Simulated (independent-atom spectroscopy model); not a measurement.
**X-ray reflectivity of NiO / Si**

Simulated: specular X-ray reflectivity by Parratt recursion with Névot-Croce roughness and Henke factors; no beam divergence or background; θ is the grazing angle of incidence, not 2θ. Photon energy 6930.3 eV; layers from the top.

| layer | density (g/cm³) | thickness (nm) | roughness of its top (nm) |
| --- | --- | --- | --- |
| NiO | 6.27 | 2.68 | 0.5 |
| Si | 2.33 | substrate | 0.89 |

(θ (°), log₁₀ R): (0.100, -0.01), (0.150, -0.01), (0.200, -0.02), (0.250, -0.06), (0.300, -0.56), (0.350, -0.82), (0.400, -1.02), (0.450, -1.19), (0.500, -1.33), (0.550, -1.47), (0.600, -1.60), (0.650, -1.72), (0.700, -1.84), (0.750, -1.96), (0.800, -2.07), (0.850, -2.19), (0.900, -2.30), (0.950, -2.42), (1.000, -2.54), (1.050, -2.66), (1.100, -2.78), (1.150, -2.90), (1.200, -3.02), (1.250, -3.15), (1.300, -3.27), (1.350, -3.40), (1.400, -3.53), (1.450, -3.65), (1.500, -3.78), (1.550, -3.90), (1.600, -4.02), (1.650, -4.13), (1.700, -4.23), (1.750, -4.33), (1.800, -4.42), (1.850, -4.50), (1.900, -4.57), (1.950, -4.64), (2.000, -4.71), (2.050, -4.77)

The reflectivity stays below one half from 0.3° on. Away from its ends the grid shows no minima deeper than 0.02 in log₁₀ R, and log₁₀ R is -4.8 at 2.05°.
